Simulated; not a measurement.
An input:

Input:
```yaml
crystal:
  lattice:
    - [0.0, 3.205, 3.205]
    - [3.205, 0.0, 3.205]
    - [3.205, 3.205, 0.0]
  atoms:
    - { symbol: Cd, position: [0.0, 0.0, 0.0] }
    - { symbol: Te, position: [0.5, 0.5, 0.5] }
kpoints:
  mp_grid: { grid: [7, 7, 7] }
basis: { xc_grid: 2 }
hamiltonian:
  xc: pbe
  pseudopotentials: { kind: paw }
scf:
  occupations: { method: gaussian, width: 0.05 }
relax:
  f_tol: 0.02
  max_steps: 150
  cell: {}
output: { eigenvalues: true }
```

**Question.** How many symmetry operations and irreducible k-points will the run report?

**Answer.** 48 operations, 20 of 343 k-points.

**Question.** With a cutoff of 420 eV, how many plane waves at Γ?

**Answer.** 1243.

It took roughly 6 core-seconds on shared server cores.

Space group Fm-3m (rock salt). This is a known high-pressure phase of the composition, computed here at zero pressure and temperature. The PBE relaxation kept the symmetry of its start; whether a distortion lowers the energy is not shown. Spin–orbit coupling is left out wherever it is not named.

Potentials: the later of the program's two PAW sets.

The program is a plane-wave DFT code.
